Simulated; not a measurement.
Consider the following.

CdH$_{2}$O$_{2}$:
```
CELL_PARAMETERS angstrom
      3.50621     0.00000     0.00000
     -1.75310     3.03646     0.00000
      0.00000     0.00000     4.59857
ATOMIC_POSITIONS crystal
  Cd 0.00000 0.00000 0.00000
  H  0.66667 0.33333 0.55014
  H  0.33333 0.66667 0.44986
  O  0.66667 0.33333 0.75981
  O  0.33333 0.66667 0.24019
```

This is the r²SCAN+D4-relaxed structure.

Task: All from plane-wave PAW r²SCAN+D4, unless another level is named. Estimate the Bader charges.

Result: Cd +1.36, H +0.57, O -1.25 e.

Space group P-3m1. The workflow started from a Materials Project entry (that database holds measured and hypothetical structures alike); the Crystallography Open Database copy checked does not list it. Its standing as an ambient phase is unchecked. The r²SCAN+D4 relaxation kept the symmetry of its start; whether a distortion lowers the energy is not shown.

Potentials: the later of the program's two PAW sets.
